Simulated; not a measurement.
Input file for the program:

Input:
```yaml
crystal:
  lattice:
    - [3.2755162695, -5.8165762455, 0.0]
    - [3.2755162695, 5.8165762455, 0.0]
    - [0.0, 0.0, 6.5298911466]
  atoms:
    - { symbol: Sn, position: [0.4688053749, 0.2083846598, 0.8337951309] }
    - { symbol: Sn, position: [0.5311946251, 0.7916153402, 0.8337951309] }
    - { symbol: Sn, position: [0.2083846598, 0.4688053749, 0.1662048691] }
    - { symbol: Sn, position: [0.7916153402, 0.5311946251, 0.1662048691] }
    - { symbol: Sn, position: [0.0311946251, 0.2916153402, 0.6662048691] }
    - { symbol: Sn, position: [0.9688053749, 0.7083846598, 0.6662048691] }
    - { symbol: Sn, position: [0.2916153402, 0.0311946251, 0.3337951309] }
    - { symbol: Sn, position: [0.7083846598, 0.9688053749, 0.3337951309] }
    - { symbol: Au, position: [0.0, 0.0, 0.0] }
    - { symbol: Au, position: [0.5, 0.5, 0.5] }
kpoints:
  mp_grid: { grid: [6, 6, 5] }
  band_path:
    path:
      - [[0.0, 0.0, 0.0], [-0.5, 0.5, 0.0], [-0.3292801896, 0.6707198104, 0.0]]  # Γ-Y-C_0
      - [[0.3292801896, 0.3292801896, 0.0], [0.0, 0.0, 0.0], [0.0, 0.0, 0.5], [0.3292801896, 0.3292801896, 0.5]]  # Σ_0-Γ-Z-A_0
      - [[-0.3292801896, 0.6707198104, 0.5], [-0.5, 0.5, 0.5], [-0.5, 0.5, 0.0]]  # E_0-T-Y
      - [[0.0, 0.0, 0.0], [0.0, 0.5, 0.0], [0.0, 0.5, 0.5], [0.0, 0.0, 0.5], [-0.5, 0.5, 0.5]]  # Γ-S-R-Z-T
    npoints: 6
basis: { xc_grid: 2 }
hamiltonian:
  xc: pbesol
  pseudopotentials: { paw: { folder: ./paw }, kind: paw_fr }
magnetization: { noncollinear: true, spin_orbit: true }
scf:
  n_extra_bands: 20
  convergence: { dr2_threshold: 0.0000000001 }
  occupations: { method: gaussian, width: 0.05 }
output: { eigenvalues: true }
```

Output (shortened):

```
Pseudopotential: Sn, paw, valence charge 14
Pseudopotential: Au, paw, valence charge 19
Functional definition: PBEsol
non-collinear run that drives no moment, with spin-orbit …
Crystal: 10 atoms, lattice volume = 248.819 Å³
Basis set: ecut = 420 eV, 4845 PW (Γ), exchange–correlation on 90×90×90 points (8 copies of the dense FFT grid, shifted against one another)
Bands: 170, of which v1, the nominal top of the filled ones, is band 150 counted from 1 (149 counted from 0)
Symmetry: 8 space group operations + 8 with time reversal
k-points: 39 of 180
Projection manifold: j_resolved (fully-relativistic pseudo-atomic orbitals)
SCF iter   1: F=—  HF=-73725.673492 eV  |F-HF|=—  |Δ(HF+E_count)|=         —  Δρ=1.66e-1  dr2=1.49e2  dr2_m=0.00e0 (ungated)  ethr=3.10e-3  |M|=0.00e0 ∫|m|=0.00e0 μB  |m|>n=0.0e0 m-floor=0.0e0 τ_xc=0.0e0  β_m=0.30  ⟨swp⟩=7.0  Hψ=15750  notcnv=0  defer=20
preconditioner: auto → Kerker (q_TF=auto, 2.508 Å⁻¹)
spin=Noncollinear: Kerker preconditioning applied to the charge; magnetization (m_x, m_y, m_z) channels mix plain (no charge-response kernel on spin).
SCF iter   2: F=—  HF=-73709.512105 eV  |F-HF|=—  |Δ(HF+E_count)|=    1.62e1  Δρ=3.73e-2  dr2=9.22e0  dr2_m=0.00e0 (ungated)  ethr=3.10e-3  |M|=0.00e0 ∫|m|=0.00e0 μB  |m|>n=0.0e0 m-floor=0.0e0 τ_xc=0.0e0  β_m=0.34  ⟨swp⟩=3.0  Hψ=7348  notcnv=0  defer=476
SCF iter   3: F=—  HF=-73708.275027 eV  |F-HF|=—  |Δ(HF+E_count)|=    1.24e0  Δρ=1.59e-2  dr2=1.83e0  dr2_m=0.00e0 (ungated)  ethr=3.10e-3  |M|=0.00e0 ∫|m|=0.00e0 μB  |m|>n=0.0e0 m-floor=0.0e0 τ_xc=0.0e0  β_m=0.64  ⟨swp⟩=2.2  Hψ=4786  notcnv=0  defer=502
SCF iter   4: F=—  HF=-73708.142570 eV  |F-HF|=—  |Δ(HF+E_count)|=   1.32e-1  Δρ=1.22e-2  dr2=6.37e-1  dr2_m=0.00e0 (ungated)  ethr=1.22e-3  |M|=0.00e0 ∫|m|=0.00e0 μB  |m|>n=0.0e0 m-floor=0.0e0 τ_xc=0.0e0  β_m=0.81  ⟨swp⟩=3.6  Hψ=6389  notcnv=0  defer=498
SCF iter   5: F=—  HF=-73708.014350 eV  |F-HF|=—  |Δ(HF+E_count)|=   1.28e-1  Δρ=4.66e-3  dr2=9.29e-2  dr2_m=0.00e0 (ungated)  ethr=4.24e-4  |M|=0.00e0 ∫|m|=0.00e0 μB  |m|>n=0.0e0 m-floor=0.0e0 τ_xc=0.0e0  β_m=0.91  ⟨swp⟩=2.2  Hψ=4790  notcnv=0  defer=496
SCF iter   6: F=—  HF=-73707.993276 eV  |F-HF|=—  |Δ(HF+E_count)|=   2.11e-2  Δρ=7.84e-4  dr2=2.85e-3  dr2_m=0.00e0 (ungated)  ethr=6.19e-5  |M|=0.00e0 ∫|m|=0.00e0 μB  |m|>n=0.0e0 m-floor=0.0e0 τ_xc=0.0e0  β_m=0.87  ⟨swp⟩=2.0  Hψ=4052  notcnv=0  defer=496
SCF iter   7: F=—  HF=-73707.992509 eV  |F-HF|=—  |Δ(HF+E_count)|=   7.67e-4  Δρ=1.43e-4  dr2=5.62e-5  dr2_m=0.00e0 (ungated)  ethr=1.90e-6  |M|=0.00e0 ∫|m|=0.00e0 μB  |m|>n=0.0e0 m-floor=0.0e0 τ_xc=0.0e0  β_m=0.92  ⟨swp⟩=2.0  Hψ=5682  notcnv=0  defer=496
SCF iter   8: F=—  HF=-73707.992508 eV  |F-HF|=—  |Δ(HF+E_count)|=   6.85e-7  Δρ=3.98e-5  dr2=6.76e-6  dr2_m=0.00e0 (ungated)  ethr=3.75e-8  |M|=0.00e0 ∫|m|=0.00e0 μB  |m|>n=0.0e0 m-floor=0.0e0 τ_xc=0.0e0  β_m=0.96  ⟨swp⟩=3.0  Hψ=6453  notcnv=0  defer=496
SCF iter  14: F=-73707.992421 eV  HF=-73707.992421 eV  |F-HF|=0.00e0  |Δ(HF+E_count)|=  5.82e-11  Δρ=3.91e-8  dr2=6.17e-12  dr2_m=0.00e0 (ungated)  ethr=1.00e-12  |M|=0.00e0 ∫|m|=0.00e0 μB  |m|>n=0.0e0 m-floor=0.0e0 τ_xc=0.0e0  ⟨swp⟩=11.0  Hψ=12336  notcnv=0
SCF 1 converged in 14 iterations: F = -73707.992421 eV  dr2 = 6.17e-12
NSCF: frozen V_eff on 70 k-points
SCF converged after 14 iterations
Magnetization: |M| = 0.0000 μB,  M = (+0.0000, +0.0000, +0.0000) μB
Absolute magnetization: 0.0000 μB (∫|m|)
  site 0: m = (+0.0000, +0.0000, +0.0000) μB, |m| = 0.0000 μB  (R = 1.18 Å)
  site 1: m = (+0.0000, +0.0000, +0.0000) μB, |m| = 0.0000 μB  (R = 1.18 Å)
  site 2: m = (+0.0000, +0.0000, +0.0000) μB, |m| = 0.0000 μB  (R = 1.18 Å)
  site 3: m = (+0.0000, +0.0000, +0.0000) μB, |m| = 0.0000 μB  (R = 1.18 Å)
  site 4: m = (+0.0000, +0.0000, +0.0000) μB, |m| = 0.0000 μB  (R = 1.18 Å)
  site 5: m = (+0.0000, +0.0000, +0.0000) μB, |m| = 0.0000 μB  (R = 1.18 Å)
  site 6: m = (+0.0000, +0.0000, +0.0000) μB, |m| = 0.0000 μB  (R = 1.18 Å)
  site 7: m = (+0.0000, +0.0000, +0.0000) μB, |m| = 0.0000 μB  (R = 1.18 Å)
  site 8: m = (+0.0000, +0.0000, +0.0000) μB, |m| = 0.0000 μB  (R = 1.18 Å)
  site 9: m = (+0.0000, +0.0000, +0.0000) μB, |m| = 0.0000 μB  (R = 1.18 Å)
Free energy (F): -73707.992421 eV
Harris-Foulkes:  -73707.992421 eV  (|F-HF|=0.00e0)
Internal energy: -73707.987787 eV  (E = F + TS)
E sigma→0 (E₀):  -73707.990104 eV
Entropy (-TS):   -0.004634 eV (-0.463 meV/atom)
Fermi energy:    12.319495 eV
--- Per-component energies (eV) ---
  E_band       = -1267.414931
  E_kinetic    = 2489.605357
  E_local      = -13111.694183  (includes V_loc(G=0)·N_el)
  E_nonlocal   = 1368.137742
  E_hartree    = 6263.008879
  E_xc         = -1426.989922
  E_vxc        = -1166.638647  (∫ρ·V_xc dr)
  E_paw        = -53621.037856  (= ΣΔE_a)
  E_vpaw       = -3372.847753  (= ΣTr[D̂ρ^β])
  E_aug_tail   = 0.004746  (compensation charges beyond the density's cutoff)
  E_ewald      = -15671.955072
  E_core_change = 2.932522  (= ΣΔE_core)
  E_smearing   = -0.004634  (= −TS)
  E_closure    =  0.000000  (closes the sum)
  Σ components = -73707.992421   (vs F -73707.992421, Δ=0.00e0)
  [band-id]    e_kinetic+e_local+e_nonlocal+2·e_hartree+e_vxc+e_vpaw+e_augmentation_tail = -1267.414979   (vs E_band -1267.414931, Δ=-4.81e-5)
--- Band table (eV; the first three rows and the last of 39) ---
  k-point 0: bands = ["-94.1787", "-94.1787", "-94.1787", "-94.1787", "-57.8482", "-57.8482", "-57.8482", "-57.8482", "-41.2502", "-41.2502", "-41.2499", "-41.2499", "-41.1987", "-41.1987", "-41.1986", "-41.1986", "-9.7659", "-9.7659", "-9.7563", "-9.7563", …
  k-point 1: bands = ["-94.1787", "-94.1787", "-94.1787", "-94.1787", "-57.8482", "-57.8482", "-57.8482", "-57.8482", "-41.2501", "-41.2501", "-41.2500", "-41.2500", "-41.1986", "-41.1986", "-41.1986", "-41.1986", "-9.7648", "-9.7648", "-9.7573", "-9.7573", …
  k-point 2: bands = ["-94.1787", "-94.1787", "-94.1787", "-94.1787", "-57.8482", "-57.8482", "-57.8482", "-57.8482", "-41.2501", "-41.2501", "-41.2500", "-41.2500", "-41.1986", "-41.1986", "-41.1986", "-41.1986", "-9.7622", "-9.7622", "-9.7593", "-9.7593", …
  k-point 38: bands = ["-94.1787", "-94.1787", "-94.1787", "-94.1787", "-57.8482", "-57.8482", "-57.8482", "-57.8482", "-41.2501", "-41.2501", "-41.2500", "-41.2500", "-41.1987", "-41.1987", "-41.1986", "-41.1986", "-9.7543", "-9.7543", "-9.7527", "-9.7527", …
```

Cost: about 16 core-minutes (a rough figure) on shared cores.

Space group Ccce. The first step of the workflow began from a Materials Project structure, measured or hypothetical; the Crystallography Open Database copy checked does not list it. COD files the formula under space group No. 41. Its standing as an ambient phase is unchecked. The cell was relaxed with PBEsol under the symmetry of its start; its stability against distortions is not shown here.

Potentials: the earlier of the program's two PAW sets. The files were generated under PBE; for other functionals the program regenerates the frozen cores, and for LDA and PBEsol the local potential too.

The program is a plane-wave DFT code.
